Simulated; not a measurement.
## Which starts lead to the lowest Be₃TeSe₂ cell?

Theory: DFT PBE, scalar-relativistic, plane waves, PAW. The screen uses 420 eV, coarse Γ-centred meshes (up to 0.6 Å⁻¹ on the start cell), Gaussian smearing of 0.15 eV, tolerances of 0.08 eV/Å and 0.8 GPa and 16 steps at most, with the symmetry of each start kept. No spin polarisation. Energies are free energies per atom, good to about 0.1 eV/atom between metallic cells, end volumes are rough, and groups of ends are read at 0.1 Å.

The candidates are structure types from databases with the species swapped, cells proposed by chemical analogy and random cells on Wyckoff sites, with guessed sizes.

| # | made from | sites | V start (Å³/atom) |
| --- | --- | --- | --- |
| 1 | random sites (P6mm) | Be 3c; Te 1a; Se 2b | 21.3 |
| 2 | random sites (P-3m1) | Be 3e; Te 1b; Se 2d | 22.4 |
| 3 | Bi3Pt2Pb cell (Pm) | Be 1b, 1a, 1a; Te 1b; Se 1b, 1a | 19.8 |
| 4 | random sites (P4mm) | Be 1b, 1a, 1a; Te 1b; Se 2c | 18.8 |
| 5 | random sites (Immm) | Be 4i, 2d; Te 2b; Se 4h | 19.0 |
| 6 | random sites (P-6m2) | Be 2i, 1f; Te 1b; Se 2g | 21.8 |
| 7 | random sites (I4mm) | Be 4b, 2a; Te 2a; Se 4b | 21.0 |
| 8 | Dy2Ga3Ni cell (P3m1) | Be 1b, 1b, 1a; Te 1a; Se 1c, 1c | 19.2 |
| 9 | random sites (P3m1) | Be 1c, 1a, 1a; Te 1a; Se 1b, 1b | 21.7 |
| 10 | random sites (P6/mmm) | Be 2e, 1b; Te 1a; Se 2d | 21.4 |
| 11 | random sites (P-6m2) | Be 2h, 1c; Te 1a; Se 2g | 18.9 |
| 12 | Zr2P3S cell (P4mm) | Be 2c, 1a; Te 1b; Se 1b, 1a | 16.3 |
| 13 | ErGa2Cu3 cell (Cmmm) | Be 4i, 2d; Te 2b; Se 4f | 17.1 |
| 14 | Ce2CuGe3 cell (P-6m2) | Be 1b, 1c, 1d; Te 1a; Se 2i | 18.0 |
| 15 | proposed by analogy (P3m1) | Be 1c, 1a, 1b; Te 1a; Se 1c, 1b | 17.9 |
| 16 | Mn3Te2Se cell (Immm) | Be 2a, 4i; Te 2d; Se 4j | 18.8 |
| 17 | ScB2Ir3 cell (P6/mmm) | Be 3f; Te 1b; Se 2d | 19.1 |
| 18 | Er2AlFe3 cell (R-3m) | Be 9d; Te 3a; Se 6c | 19.4 |
| 19 | Rb3Br2Cl cell (I4/mmm) | Be 4e, 2a; Te 2b; Se 4e | 19.9 |
| 20 | HfCo3B2 cell (P6/mmm) | Be 3g; Te 1a; Se 2c | 17.4 |
| 21 | random sites (R-3m) | Be 9e; Te 3b; Se 6c | 19.9 |
| 22 | random sites (Cmmm) | Be 4l, 2d; Te 2c; Se 4j | 18.0 |
| 23 | proposed by analogy (P-4m2) | Be 2f, 2e, 1c, 1a; Te 2g; Se 2g, 2g | 17.9 |
| 24 | random sites (I4/mmm) | Be 4d, 2a; Te 2b; Se 4c | 23.1 |
| 25 | random sites (Immm) | Be 4g, 2a; Te 2c; Se 2b, 2d | 22.6 |
| 26 | random sites (P-6m2) | Be 2h, 1e; Te 1a; Se 1b, 1c | 23.0 |
| 27 | random sites (P-3m1) | Be 3e; Te 1a; Se 2d | 19.4 |
| 28 | proposed by analogy (Cmc2_1) | Be 4a, 8b; Te 4a; Se 8b | 17.9 |
| 29 | random sites (P6mm) | Be 1a, 2b; Te 1a; Se 2b | 18.8 |
| 30 | Sn2Pd3Au cell (P-3m1) | Be 2d, 1a; Te 1b; Se 2d | 16.7 |
| 31 | random sites (P6/mmm) | Be 2d, 1a; Te 1b; Se 2c | 18.1 |
| 32 | proposed by analogy (I-4m2) | Be 2c, 4f; Te 2a; Se 4e | 17.9 |
| 33 | NaCu3Te2 cell (R3m) | Be 3a, 3a, 3a; Te 3a; Se 3a, 3a | 18.7 |
| 34 | random sites (P6/mmm) | Be 3g; Te 1a; Se 2e | 19.7 |
| 35 | proposed by analogy (Imm2) | Be 4d, 2b; Te 2a; Se 4d | 17.9 |
| 36 | Ho2Ga3Ni cell (Cm) | Be 2a, 2a, 2a; Te 2a; Se 2a, 2a | 18.3 |
| 37 | Li3CeBi2 cell (P-3m1) | Be 2d, 1b; Te 1a; Se 2d | 21.1 |

Q: Which candidates end lowest after the short relaxation, and how do the others rank?

A: The lowest end has space group Cmc2_1 (No. 36) and 19.0 Å³/atom; only candidate 28 reaches it. The lowest start before relaxing, candidate 32, ends close behind. 4 other ends lie within 0.1 eV/atom of it, so the top isn't resolved yet.

| # | E start (eV/atom) | E end (eV/atom) | end group | V end (Å³/atom) | finished | same end as |
| --- | --- | --- | --- | --- | --- | --- |
| 28 | 0.07 | 0.00 | Cmc2_1 | 19.0 | yes | - |
| 35 | 0.06 | 0.00 | Imm2 | 19.1 | yes | - |
| 32 | 0.06 | 0.00 | I-4m2 | 19.1 | yes | - |
| 15 | 0.08 | 0.03 | P3m1 | 19.2 | yes | - |
| 23 | 0.11 | 0.05 | P-4m2 | 19.1 | yes | - |
| 3 | 1.45 | 0.25 | Pm | 21.9 | stopped early | - |
| 9 | 1.03 | 0.32 | P3m1 | 26.0 | stopped early | - |
| 6 | 3.56 | 0.34 | P-6m2 | 26.6 | stopped early | - |
| 8 | 1.42 | 0.36 | P3m1 | 21.5 | stopped early | - |
| 11 | 2.51 | 0.37 | P-6m2 | 24.5 | stopped early | 6 |
| 12 | 1.58 | 0.38 | P4mm | 21.4 | stopped early | - |
| 36 | 1.40 | 0.48 | Cm | 22.7 | stopped early | - |
| 16 | 0.69 | 0.54 | Immm | 16.5 | yes | - |
| 21 | 2.77 | 0.55 | R-3m | 23.1 | yes | - |
| 27 | 1.23 | 0.56 | P-3m1 | 26.9 | yes | - |
| 19 | 0.72 | 0.57 | I4/mmm | 16.6 | yes | - |
| 5 | 3.42 | 0.59 | Immm | 19.1 | stopped early | - |
| 1 | 2.99 | 0.65 | P6mm | 30.6 | stopped early | - |
| 33 | 1.15 | 0.65 | R3m | 20.1 | stopped early | - |
| 30 | 1.37 | 0.70 | P-3m1 | 16.5 | stopped early | - |
| 37 | 1.33 | 0.78 | P-3m1 | 20.3 | yes | - |
| 7 | 0.90 | 0.82 | I4mm | 19.9 | yes | - |
| 34 | 1.13 | 0.85 | P6/mmm | 21.6 | yes | - |
| 17 | 0.99 | 0.90 | P6/mmm | 17.3 | yes | - |
| 14 | 1.29 | 0.93 | P-6m2 | 21.5 | yes | - |
| 31 | 1.41 | 0.94 | P6/mmm | 16.5 | yes | - |
| 2 | 1.51 | 0.96 | P-3m1 | 24.8 | yes | - |
| 20 | 1.21 | 0.96 | P6/mmm | 17.7 | yes | 17 |
| 18 | 1.54 | 0.96 | R-3m | 16.8 | stopped early | - |
| 13 | 1.35 | 0.97 | Cmmm | 16.8 | yes | - |
| 4 | 2.23 | 1.00 | P4/mmm | 17.9 | yes | - |
| 26 | 1.62 | 1.39 | P-6m2 | 22.5 | yes | - |
| 29 | 1.56 | 1.40 | P6mm | 18.4 | yes | - |
| 10 | 2.00 | 1.42 | P6/mmm | 25.7 | yes | - |
| 22 | 12.57 | 1.42 | Cmmm | 38.1 | stopped early | - |
| 25 | 2.65 | 1.47 | Immm | 25.0 | yes | - |
| 24 | 1.85 | 1.50 | I4/mmm | 28.2 | yes | - |

Energies count from the lowest end; groups are read at 0.1 Å. Cells stopped early, at the step cap or the time limit, are upper bounds. Ends are matched loosely, so a merged end can be a slightly distorted copy, and ends listed apart can be strained forms of one structure.

These runs have no spin–orbit coupling, which can matter for Te. The runs shown took about 10 CPU minutes on Intel(R) Xeon(R) Platinum 8559C (Emerald Rapids), a shared host. Some types were kept out of the candidates beforehand, so the set may lack a known form.
